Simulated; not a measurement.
An unnamed-code run. Input:

Unnamed-code input:
```yaml
crystal:
  lattice:
    - [1.7728736509, 1.0235690796, 6.2199664339]
    - [-1.7728736509, 1.0235690796, 6.2199664339]
    - [0.0, -2.0471381592, 6.2199664339]
  atoms:
    - { symbol: Al, position: [0.0224193922, 0.0224193922, 0.0224193922] }
    - { symbol: N, position: [0.123907757, 0.123907757, 0.123907757] }
    - { symbol: Ge, position: [0.4863419913, 0.4863419913, 0.4863419913] }
    - { symbol: Si, position: [0.6173638596, 0.6173638596, 0.6173638596] }
kpoints:
  mp_grid: { grid: [13, 13, 13] }
basis: { xc_grid: 2 }
hamiltonian:
  xc: pbe
  pseudopotentials: { paw: { folder: ./paw }, kind: paw }
scf:
  occupations: { method: gaussian, width: 0.05 }
relax:
  f_tol: 0.01
  max_steps: 60
  cell: { stress_tol: 0.015 }
output: { eigenvalues: true }
```

Output (shortened):

```
Relaxation: its limit of steps is 60 (relax.max_steps)
basis.fft_grid_basis auto: the FFT boxes are laid along the combinations [[1, 0, -1], [0, 1, -1], [0, 0, 1]] of the cell's own vectors, 3.546, 3.546 and 6.548 …
Pseudopotentials: kind: paw
Pseudopotential: Al, paw, valence charge 3
Pseudopotential: N, paw, valence charge 5
Pseudopotential: Ge, paw, valence charge 14
Pseudopotential: Si, paw, valence charge 4
Functional definition: PBE
Crystal: 4 atoms, lattice volume = 67.723 Å³
Basis set: ecut = 420 eV, 1305 PW (Γ), FFT grids on a1−a3, a2−a3, a3, exchange–correlation on 48×48×90 points (8 copies of the dense FFT grid, shifted against one another)
Bands: 17, of which v1, the nominal top of the filled ones, is band 13 counted from 1 (12 counted from 0)
Symmetry: 6 space group operations
Space group: R3m (ITA 160), of the structure as read, at distance tolerance 4.1e-5 Å
k-points: 231 of 2197 (time reversal used)
Initial density: superposition of atomic densities (chi_scale 0.1, normalization cell, long waves kept (reshape's long-wave potential 0.45 eV rms))
Initial wavefunctions: pseudopotential atomic-orbital guess
Eigensolver: davidson
Functional: x = pbe(κ = 0.804, μ = 0.2195149727645171), c = pbe(β = 0.06672455060314922)
all-band conjugate gradients solve this SCF's bands
SCF 1 converged in 10 iterations: F = -5850.930855 eV  dr2 = 6.49e-8
relax step   1: F+E_penalty+E_count = -5850.93085466 eV  Δ(F+E_penalty+E_count) = +0.000e0 eV  max|allowed force component| = 2.656e-1 eV/Å  Δτ_max = 0.0000 Å  P = -0.023 GPa  Ω = 67.723 Å³  (10 SCF iters, dr2 threshold 1.00e-7 eV, accepted)
density extrapolation: transplant  |δρ|_rms = 3.919e-2 e/Å³  SAD shift = 1.031e-2 e/Å³
Crystal: 4 atoms, lattice volume = 67.833 Å³
Initial density: handed on by an earlier stage of this run
Initial wavefunctions: those handed on with the density
SCF 2 converged in 6 iterations: F = -5850.937842 eV  dr2 = 2.10e-7
relax step   2: F+E_penalty+E_count = -5850.93784203 eV  Δ(F+E_penalty+E_count) = -6.987e-3 eV  max|allowed force component| = 1.268e-1 eV/Å  Δτ_max = 0.0136 Å  P = +0.122 GPa  Ω = 67.833 Å³  energy of the carried Pulay correction = -6.605e-5 eV  (6 SCF …
density extrapolation: transplant  |δρ|_rms = 3.944e-2 e/Å³  SAD shift = 4.947e-2 e/Å³
Crystal: 4 atoms, lattice volume = 68.292 Å³
Basis set: ecut = 420 eV, 1311 PW (Γ), FFT grids on a1−a3, a2−a3, a3, exchange–correlation on 48×48×90 points (8 copies of the dense FFT grid, shifted against one another)
SCF 3 converged in 6 iterations: F = -5850.940410 eV  dr2 = 1.83e-7
relax step   3: F+E_penalty+E_count = -5850.94041045 eV  Δ(F+E_penalty+E_count) = -2.568e-3 eV  max|allowed force component| = 2.514e-2 eV/Å  Δτ_max = 0.0166 Å  P = -0.136 GPa  Ω = 68.292 Å³  energy of the carried Pulay correction = -3.395e-4 eV  (6 SCF …
density extrapolation: transplant  |δρ|_rms = 3.951e-2 e/Å³  SAD shift = 7.934e-3 e/Å³
Crystal: 4 atoms, lattice volume = 68.152 Å³
SCF 4 converged in 6 iterations: F = -5850.940572 eV  dr2 = 1.03e-8
relax step   4: F+E_penalty+E_count = -5850.94057208 eV  Δ(F+E_penalty+E_count) = -1.616e-4 eV  max|allowed force component| = 8.244e-3 eV/Å  Δτ_max = 0.0017 Å  P = +0.026 GPa  Ω = 68.152 Å³  energy of the carried Pulay correction = -2.567e-4 eV  (6 SCF …
density extrapolation: transplant  |δρ|_rms = 3.959e-2 e/Å³  SAD shift = 2.016e-3 e/Å³
Crystal: 4 atoms, lattice volume = 68.166 Å³
SCF 5 converged in 6 iterations: F = -5850.940566 eV  dr2 = 6.77e-10
relax step   5: F+E_penalty+E_count = -5850.94056558 eV  Δ(F+E_penalty+E_count) = +6.501e-6 eV  max|allowed force component| = 7.888e-3 eV/Å  Δτ_max = 0.0006 Å  P = -0.004 GPa  Ω = 68.166 Å³  energy of the carried Pulay correction = -2.645e-4 eV  (6 SCF …
density extrapolation: transplant  |δρ|_rms = 3.957e-2 e/Å³  SAD shift = 6.950e-4 e/Å³
Crystal: 4 atoms, lattice volume = 68.169 Å³
SCF 6 converged in 5 iterations: F = -5850.940566 eV  dr2 = 4.08e-10
relax step   6: F+E_penalty+E_count = -5850.94056587 eV  Δ(F+E_penalty+E_count) = -2.958e-7 eV  max|allowed force component| = 6.883e-4 eV/Å  Δτ_max = 0.0003 Å  P =  0.000 GPa  Ω = 68.169 Å³  energy of the carried Pulay correction = -2.668e-4 eV  (5 SCF …
Crystal: 4 atoms, lattice volume = 68.169 Å³
Initial wavefunctions: pseudopotential atomic-orbital guess (no wavefunctions were taken with the density)
SCF 7 converged in 6 iterations: F = -5850.940888 eV  dr2 = 2.40e-12
relax step   7: F+E_penalty+E_count = -5850.94088760 eV  Δ(F+E_penalty+E_count) = -3.217e-4 eV  max|allowed force component| = 5.958e-4 eV/Å  Δτ_max = 0.0000 Å  P = +0.007 GPa  Ω = 68.169 Å³  stress off target by 1.54e-2 GPa  SCF on the basis re-selected at …
density extrapolation: transplant  |δρ|_rms = 3.957e-2 e/Å³  SAD shift = 5.571e-4 e/Å³
Crystal: 4 atoms, lattice volume = 68.180 Å³
SCF 8 converged in 5 iterations: F = -5850.940883 eV  dr2 = 4.56e-10
relax step   8: F+E_penalty+E_count = -5850.94088309 eV  Δ(F+E_penalty+E_count) = +4.509e-6 eV  max|allowed force component| = 2.085e-4 eV/Å  Δτ_max = 0.0001 Å  P =  0.000 GPa  Ω = 68.180 Å³  energy of the carried Pulay correction = -5.660e-6 eV  (5 SCF …
Crystal: 4 atoms, lattice volume = 68.180 Å³
SCF 9 converged in 8 iterations: F = -5850.940889 eV  dr2 = 1.78e-12
relax step   9: F+E_penalty+E_count = -5850.94088911 eV  Δ(F+E_penalty+E_count) = -6.017e-6 eV  max|allowed force component| = 2.081e-4 eV/Å  Δτ_max = 0.0000 Å  P =  0.000 GPa  Ω = 68.180 Å³  stress off target by 4.30e-4 GPa  SCF on the basis re-selected at …
SCF converged after 8 iterations
Free energy (F): -5850.940889 eV
Harris-Foulkes:  -5850.940889 eV  (|F-HF|=0.00e0)
Internal energy: -5850.938978 eV  (E = F + TS)
E sigma→0 (E₀):  -5850.939934 eV
Entropy (-TS):   -0.001911 eV (-0.478 meV/atom)
Fermi energy:    7.630687 eV
--- Per-component energies (eV) ---
  E_band       = -157.350700
  E_kinetic    = 279.022112
  E_local      = -3104.270453  (includes V_loc(G=0)·N_el)
  E_nonlocal   = 286.412975
  E_hartree    = 1455.502097
  E_xc         = -223.487705
  E_vxc        = -214.860182  (∫ρ·V_xc dr)
  E_paw        = -3120.952129  (= ΣΔE_a)
  E_vpaw       = -314.660188  (= ΣTr[D̂ρ^β])
  E_aug_tail   = 0.000857  (compensation charges beyond the density's cutoff)
  E_ewald      = -1423.166731
  E_smearing   = -0.001911  (= −TS)
  E_closure    =  0.000000  (closes the sum)
  Σ components = -5850.940889   (vs F -5850.940889, Δ=0.00e0)
--- Forces (eV/Å), atoms counted from 1 ---
  atom   1  Al     0.00000000     0.00000000    -0.00011928
  atom   2  N      0.00000000     0.00000000    -0.00020498
  atom   3  Ge     0.00000000     0.00000000     0.00020620
  atom   4  Si     0.00000000     0.00000000     0.00011063
  max |Σ_I F_I| component: 7.42e-6 eV/Å
--- Stress (GPa, compression-positive) ---
        0.000054       0.000000       0.000000
        0.000000       0.000054       0.000000
        0.000000       0.000000      -0.000430
  P = ⅓ Tr σ = -0.0001 GPa (-0.001 kbar)
  The stress holds the Pulay correction. Without it, at fixed plane waves, as pw.x and ABINIT print it: P = -0.0953 GPa
  The stress includes an estimate of the error left by incomplete SCF convergence (largest component  0.0000 GPa; it does not cover the PAW one-centre terms).
--- Band table (eV; the first three rows and the last of 231) ---
  k-point 0: bands = ["-17.8817", "-17.8817", "-17.8425", "-17.8191", "-17.8191", "-8.8182", "-2.4511", "-0.5779", "3.8825", "3.8825", "4.2925", "5.6422", "9.4643", "9.4643", "11.0644", "11.2818", "11.2818"]
  k-point 1: bands = ["-17.8826", "-17.8804", "-17.8413", "-17.8197", "-17.8193", "-8.7671", "-2.3938", "-0.5324", "3.0800", "3.8089", "5.0474", "5.6507", "8.8102", "9.2505", "10.9623", "11.2267", "11.4163"]
  k-point 2: bands = ["-17.8851", "-17.8769", "-17.8381", "-17.8213", "-17.8196", "-8.6189", "-2.2348", "-0.4239", "2.2203", "3.6164", "5.2917", "6.1443", "7.5411", "8.7865", "10.4788", "11.2226", "11.7721"]
  k-point 230: bands = ["-17.8826", "-17.8804", "-17.8413", "-17.8197", "-17.8193", "-8.7413", "-2.9764", "0.7657", "2.9482", "3.8103", "3.8112", "6.5815", "8.4565", "9.0476", "9.6061", "11.6183", "11.9623"]
  band table: 17 of 17 bands, residual norms ≤ 1.0e-3 eV
--- Relaxed structure (7 steps of the walk, 7 accepted, 2 SCFs on fresh bases) ---
  F+E_penalty+E_count = -5850.94088911 eV   max|allowed force component| = 2.081e-4 eV/Å   (the final SCF, on the basis selected at the relaxed cell)
to start a new deck from the relaxed geometry:
  cell:  # Å, volume = 68.1798 Å³
    - [1.7891654847847744, 1.0329751742652769, 6.14843073082818]
    - [-1.7891654847847744, 1.0329751742652769, 6.14843073082818]
    - [-2.204200538252335e-18, -2.0659503485305537, 6.14843073082818]
  atoms:
    - { symbol: Al, position: [0.020811661099095446, 0.020811661099095446, 0.020811661099095446] }
    - { symbol: N, position: [0.1236676131272361, 0.1236676131272361, 0.1236676131272361] }
    - { symbol: Ge, position: [0.48686982130247547, 0.48686982130247547, 0.48686982130247547] }
    - { symbol: Si, position: [0.6186839045711928, 0.6186839045711928, 0.6186839045711928] }
```

Cost: roughly 4 core-minutes on shared cores.

The start of the workflow was typed in or built on a structure type; neither database checked (COD, Materials Project) lists it. Its standing as an ambient phase is unchecked. The PBE relaxation kept the symmetry of its start; whether a distortion lowers the energy is not shown. Its formation energy is positive at this level, so the cell may be metastable or incomplete. Spin–orbit coupling is left out wherever it is not named.

Potentials: the earlier of the program's two PAW sets.

The unnamed code is a plane-wave DFT program.
